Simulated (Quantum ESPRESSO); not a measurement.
## GeF$_{2}$: field gradients at the nuclei

```
F2Ge
1.0
    8.29763     0.00000     0.00000
    0.00000     5.25703     0.00000
    0.00000     0.00000     4.34386
Ge F
4 8
Direct
  0.88674   0.75000   0.74321
  0.11326   0.25000   0.25679
  0.61326   0.25000   0.24321
  0.38674   0.75000   0.75679
  0.72132   0.75000   0.02048
  0.27868   0.25000   0.97952
  0.77868   0.25000   0.52048
  0.22132   0.75000   0.47952
  0.00000   0.50000   0.00000
  0.50000   0.50000   0.50000
  0.50000   0.00000   0.50000
  0.00000   0.00000   0.00000
```
The geometry is a computed Materials Project entry, not a measured one. It is GeF2 in Pnma; whether this form has been observed was not checked. Stability against distortions was not tested. Forces on the atoms reach 0.55 eV/Å at this level.

Computed: field gradients by the PAW reconstruction of the field gradient on a scalar-relativistic PBE ground state (a modified build of Quantum ESPRESSO, JTH datasets), 22.5 Ha, k-mesh 3×4×5 through Γ.

| site | site symmetry | Vzz (10²¹ V/m²) | η_Q | ∣C_Q∣ (MHz) |
|---|---|---|---|---|
| Ge (atoms 1, 2, 3, 4) | m | -16.73 | 0.33 | 79.3 (⁷³Ge) |
| F1 (atoms 5, 6, 7, 8) | m | 9.46 | 0.23 | – |
| F2 (atoms 9, 10, 11, 12) | -1 | 15.27 | 0.06 | – |

Quadrupole moments taken as inputs (sizes, barn, from the tables of PySCF and pymatgen): ⁷³Ge 0.196.

Principal values are ordered |Vxx| ≤ |Vyy| ≤ |Vzz|, η = (Vxx − Vyy)/Vzz, and C_Q = eQVzz/h is given by its size. Cores are frozen. Against all-electron runs on small test molecules, this scheme's |Vzz| missed by −6 to +4 % (−29 % in KF) on F. Ge had no test against all-electron runs.
